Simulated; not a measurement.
A starting guess for B:

```
CELL_PARAMETERS angstrom
      4.13844     0.00000     0.00000
      0.00000     4.13844     0.00000
      0.00000     0.00000     4.13844
ATOMIC_POSITIONS crystal
  B  0.20168 0.50000 0.50000
  B  0.79832 0.50000 0.50000
  B  0.50000 0.20168 0.50000
  B  0.50000 0.79832 0.50000
  B  0.50000 0.50000 0.20168
  B  0.50000 0.50000 0.79832
```

Problem. What pressure and largest force component does DFT-r²SCAN with PAW potentials find here?

Solution. 1.8 GPa and 1.76 eV/Å.

Problem. Cell and atoms are relaxed under the start's symmetry. What changes?

Solution. The volume grows by 0.4 % and the energy changes by -25 meV/atom; space group Pm-3m. Structure at the end of this first relaxation, on a coarse k-mesh:
```
CELL_PARAMETERS angstrom
      4.14352     0.00000     0.00000
      0.00000     4.14352     0.00000
      0.00000     0.00000     4.14352
ATOMIC_POSITIONS crystal
  B  0.19520 0.50000 0.50000
  B  0.80480 0.50000 0.50000
  B  0.50000 0.19520 0.50000
  B  0.50000 0.80480 0.50000
  B  0.50000 0.50000 0.19520
  B  0.50000 0.50000 0.80480
```

The start of the workflow was typed in or built on a structure type; neither database checked (COD, Materials Project) lists it. It is not the phase usual at ambient conditions (space group No. 166). The cell was relaxed with r²SCAN under the symmetry of its start; whether a distortion lowers the energy is not shown.

Potentials: the earlier of the program's two PAW sets. The files were generated under PBE; for other functionals the program regenerates the frozen cores, and for LDA and PBEsol the local potential too.
